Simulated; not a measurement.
Q: Monolayer Ta$_{2}$CF$_{2}$ (M2XT2 MXene (fcc sites)-type, P-3m1 in the vacuum cell, 5 atoms) is relaxed with PBE (plane waves, PAW). What in-plane lattice and thickness result?

A: a = 3.207 Å; 4.98 Å between the outermost nuclei.

Electronic character: metallic. Work function: 3.86 eV. Gap with spin–orbit coupling: none. Highest zone-centre frequency: 761 cm^-1. Dynamical stability at Γ: no clearly imaginary mode.

The layer was typed in or built on a layer type; whether it exists free-standing was not checked. The cell was relaxed with PBE under the symmetry of its start. No spin polarisation was allowed. As this level gives no gap, phonon frequencies hold no LO–TO term and depend on the k-mesh and smearing (Fermi–Dirac, 0.1 eV here). Scalar-relativistic: spin–orbit coupling is off unless named, which matters more the heavier the elements.

Potentials: the later of the program's two PAW sets.
